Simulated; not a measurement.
Given:

FeTe2:
```
FeTe2
1.0
    5.25737     0.00000     0.00000
    0.00000     6.25707     0.00000
    0.00000     0.00000     3.89561
Fe Te
2 4
Direct
  0.00000   0.00000   0.00000
  0.50000   0.50000   0.50000
  0.22755   0.36142   0.00000
  0.27245   0.86142   0.50000
  0.77245   0.63858   0.00000
  0.72755   0.13858   0.50000
```

This is the PBE-relaxed structure. Cartesian axes are those of the cell as given.

Question: All from PBE (plane waves, PAW), unless another level is named. Give the band gap.

Answer: 0.07 eV (indirect).

Question: What about the smallest direct gap on the standard path?

Answer: 0.63 eV.

Question: Give the formation energy from the elements (no fitted shifts).

Answer: -0.17 eV/atom.

Question: Next, the weight of the valence-edge state by species (Voronoi cells)?

Answer: Te 60 %, Fe 40 %.

Question: What about the valence-band maximum?

Answer: on the Γ–X line, 57 % of the way from Γ (k = 0.286, 0.000, 0.000).

Question: Next, the conduction-band minimum?

Answer: at T (k = 0.000, 0.500, 0.500).

Space group Pnnm. The workflow started from an entry of the Crystallography Open Database (COD). Its standing as an ambient phase is unchecked. The cell was relaxed with PBE under the symmetry of its start; its stability against distortions is not shown here. The workflow began spin-polarised and lost its moments. The references are the lowest solids computed at this level, not always the standard phases. Scalar-relativistic: spin–orbit coupling is off unless named, which matters more the heavier the elements.

Potentials: the later of the program's two PAW sets.
